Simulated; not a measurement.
A run. Input:

Input:
```yaml
crystal:
  lattice:
    - [2.2497608392, 1.2989000261, 7.9385930193]
    - [-2.2497608392, 1.2989000261, 7.9385930193]
    - [0.0, -2.5978000523, 7.9385930193]
  atoms:
    - { symbol: Te, position: [0.2388802526, 0.2388802526, 0.2388802526] }
    - { symbol: Te, position: [0.7611197474, 0.7611197474, 0.7611197474] }
    - { symbol: Sb, position: [0.5, 0.5, 0.5] }
    - { symbol: Tl, position: [0.0, 0.0, 0.0] }
kpoints:
  mp_grid: { grid: [7, 7, 7] }
  band_path:
    path:
      - [[0.0, 0.0, 0.0], [0.5, 0.5, 0.5], [0.815486009, 0.184513991, 0.5]]  # Γ-T-H_2
      - [[0.5, -0.184513991, 0.184513991], [0.5, 0.0, 0.0], [0.0, 0.0, 0.0], [0.3422569955, -0.3422569955, 0.0]]  # H_0-L-Γ-S_0
      - [[0.6577430045, 0.0, 0.3422569955], [0.5, 0.0, 0.5], [0.0, 0.0, 0.0]]  # S_2-F-Γ
      - [VBM, CBM]
    npoints: 16
basis: { xc_grid: 2 }
hamiltonian:
  xc: pbe
  pseudopotentials: { kind: paw }
scf:
  n_extra_bands: 8
  convergence: { dr2_threshold: 0.0000000001 }
  occupations: { method: fixed }
checkpoint: { write: static.run }
output:
  forces: true
  stress: true
  eigenvalues: true
  cutoff_correction: 700 eV
  dos:
    e_range: [-15.0, 12.0]
    de: 0.05
    nscf_kmesh: { grid: [11, 11, 11] }
    projected: { site_lists: { cell: [Sb, Te, Tl] } }
```

Output (shortened):

```
basis.fft_grid_basis auto: the FFT boxes are laid along the combinations [[1, 0, -1], [0, 1, -1], [0, 0, 1]] of the cell's own vectors, 4.500, 4.500 and 8.353 …
Pseudopotential: Te, paw, valence charge 16
Pseudopotential: Sb, paw, valence charge 15
Pseudopotential: Tl, paw, valence charge 13
Functional definition: PBE
Crystal: 4 atoms, lattice volume = 139.190 Å³
Basis set: ecut = 420 eV, 2727 PW (Γ), FFT grids on a1−a3, a2−a3, a3, exchange–correlation on 64×64×120 points (8 copies of the dense FFT grid, shifted against one another)
Bands: 38, of which v1, the nominal top of the filled ones, is band 30 counted from 1 (29 counted from 0)
Symmetry: 12 space group operations
Space group: R-3m (ITA 166), of the structure as read, at distance tolerance 5.2e-5 Å
k-points: 44 of 343
SCF iter   1: F=—  HF=-31889.482552 eV  |F-HF|=—  |Δ(HF+E_count)|=         —  Δρ=9.10e-4  dr2=1.89e-3  ethr=1.77e-3  ⟨swp⟩=5.0  Hψ=5634  notcnv=0  defer=241
preconditioner: auto → Resta (q_TF=auto, 2.371 Å⁻¹)
SCF iter   2: F=—  HF=-31889.479011 eV  |F-HF|=—  |Δ(HF+E_count)|=   3.54e-3  Δρ=4.45e-4  dr2=2.73e-4  ethr=3.14e-6  ⟨swp⟩=2.8  Hψ=3544  notcnv=0  defer=260
SCF iter   3: F=—  HF=-31889.479149 eV  |F-HF|=—  |Δ(HF+E_count)|=   1.38e-4  Δρ=1.88e-4  dr2=4.55e-5  ethr=4.56e-7  ⟨swp⟩=2.0  Hψ=2489  notcnv=0  defer=259
SCF iter   4: F=—  HF=-31889.479230 eV  |F-HF|=—  |Δ(HF+E_count)|=   8.08e-5  Δρ=7.56e-5  dr2=1.10e-5  ethr=7.59e-8  ⟨swp⟩=2.0  Hψ=2125  notcnv=0  defer=215
SCF iter   5: F=—  HF=-31889.479249 eV  |F-HF|=—  |Δ(HF+E_count)|=   1.88e-5  Δρ=1.64e-5  dr2=8.65e-7  ethr=1.83e-8  ⟨swp⟩=2.0  Hψ=2253  notcnv=0  defer=177
SCF iter   6: F=—  HF=-31889.479248 eV  |F-HF|=—  |Δ(HF+E_count)|=   7.96e-7  Δρ=6.53e-6  dr2=1.18e-7  ethr=1.44e-9  ⟨swp⟩=2.9  Hψ=2854  notcnv=0  defer=142
SCF iter   7: F=—  HF=-31889.479248 eV  |F-HF|=—  |Δ(HF+E_count)|=   1.51e-7  Δρ=1.94e-6  dr2=5.93e-9  ethr=1.97e-10  ⟨swp⟩=2.4  Hψ=2546  notcnv=0  defer=142
SCF iter   8: F=—  HF=-31889.479248 eV  |F-HF|=—  |Δ(HF+E_count)|=   7.91e-9  Δρ=4.80e-7  dr2=3.55e-10  ethr=9.89e-12  ⟨swp⟩=2.0  Hψ=2926  notcnv=0  defer=142
SCF iter   9: F=-31889.479248 eV  HF=-31889.479248 eV  |F-HF|=2.91e-11  |Δ(HF+E_count)|=  9.06e-10  Δρ=1.05e-7  dr2=1.78e-11  ethr=1.00e-12  ⟨swp⟩=13.4  Hψ=9738  notcnv=0
SCF 1 converged in 9 iterations: F = -31889.479248 eV  dr2 = 1.78e-11
NSCF: frozen V_eff on 32 k-points
NSCF: frozen V_eff on 32 k-points
NSCF: frozen V_eff on 32 k-points
NSCF: frozen V_eff on 32 k-points
NSCF: frozen V_eff on 28 k-points
NSCF: frozen V_eff on 18 k-points
NSCF: frozen V_eff on 31 k-points
NSCF: frozen V_eff on 18 k-points
NSCF: frozen V_eff on 4 k-points
NSCF: frozen V_eff on 3 k-points
NSCF: frozen V_eff on 132 k-points
NSCF: frozen V_eff on 146 k-points
SCF converged after 9 iterations
Free energy (F): -31889.479248 eV
Harris-Foulkes:  -31889.479248 eV  (|F-HF|=2.91e-11)
Internal energy: -31889.479248 eV  (E = F + TS)
E sigma→0 (E₀):  -31889.479248 eV
Estimated correction to a cutoff of 700 eV: -0.004571 eV
Fermi energy:    7.991981 eV
--- Per-component energies (eV) ---
  E_band       = -755.132481
  E_kinetic    = 897.711610
  E_local      = -5473.584175  (includes V_loc(G=0)·N_el)
  E_nonlocal   = 57.982972
  E_hartree    = 2865.061028
  E_xc         = -617.148817
  E_vxc        = -445.425647  (∫ρ·V_xc dr)
  E_paw        = -24061.123826  (= ΣΔE_a)
  E_vpaw       = -1521.938868  (= ΣTr[D̂ρ^β])
  E_aug_tail   = -0.000361  (compensation charges beyond the density's cutoff)
  E_ewald      = -5558.377679
  E_smearing   =  0.000000  (= −TS)
  E_closure    = 0.000000  (closes the sum)
  Σ components = -31889.479248   (vs F -31889.479248, Δ=0.00e0)
  [band-id]    e_kinetic+e_local+e_nonlocal+2·e_hartree+e_vxc+e_vpaw+e_augmentation_tail = -755.132414   (vs E_band -755.132481, Δ=6.77e-5)
--- Forces (eV/Å), atoms counted from 1 ---
  atom   1  Te     0.00000000     0.00000000    -0.00127151
  atom   2  Te     0.00000000     0.00000000     0.00127151
  atom   3  Sb     0.00000000     0.00000000     0.00000000
  atom   4  Tl     0.00000000     0.00000000     0.00000000
  max |Σ_I F_I| component: 2.17e-19 eV/Å
--- Stress (GPa, compression-positive) ---
       -0.001627       0.000000       0.000000
        0.000000      -0.001627       0.000000
        0.000000       0.000000      -0.006493
  P = ⅓ Tr σ = -0.0032 GPa (-0.032 kbar)
--- Band table (eV; the first three rows and the last of 44) ---
  k-point 0: bands = ["-28.5097", "-28.5097", "-28.5097", "-28.5097", "-28.5051", "-28.5051", "-28.5042", "-28.5042", "-28.5018", "-28.5016", "-21.4622", "-21.4622", "-21.4580", "-21.4553", "-21.4553", "-4.3632", "-3.1110", "-3.1110", "-3.0728", "-3.0653", …
  k-point 1: bands = ["-28.5097", "-28.5096", "-28.5096", "-28.5095", "-28.5051", "-28.5051", "-28.5043", "-28.5042", "-28.5017", "-28.5015", "-21.4622", "-21.4617", "-21.4578", "-21.4557", "-21.4553", "-4.2055", "-3.1827", "-3.1022", "-3.0856", "-3.0661", …
  k-point 2: bands = ["-28.5097", "-28.5095", "-28.5093", "-28.5092", "-28.5051", "-28.5051", "-28.5045", "-28.5042", "-28.5015", "-28.5013", "-21.4624", "-21.4608", "-21.4572", "-21.4565", "-21.4554", "-3.7778", "-3.2376", "-3.0947", "-3.0883", "-3.0611", …
  k-point 43: bands = ["-28.5097", "-28.5096", "-28.5096", "-28.5095", "-28.5051", "-28.5051", "-28.5043", "-28.5042", "-28.5017", "-28.5015", "-21.4622", "-21.4617", "-21.4578", "-21.4557", "-21.4553", "-4.1384", "-3.1192", "-3.1105", "-3.1022", "-3.0658", …
```

Cost: roughly 90 core-seconds on shared cores.

The workflow started from an entry of the Crystallography Open Database (COD). Whether it is the stable phase at ambient conditions was not checked. The cell was relaxed with PBE under the symmetry of its start; its stability against distortions is not shown here. Spin–orbit coupling is left out wherever it is not named.

Potentials: the later of the program's two PAW sets.

The program is a plane-wave DFT code.
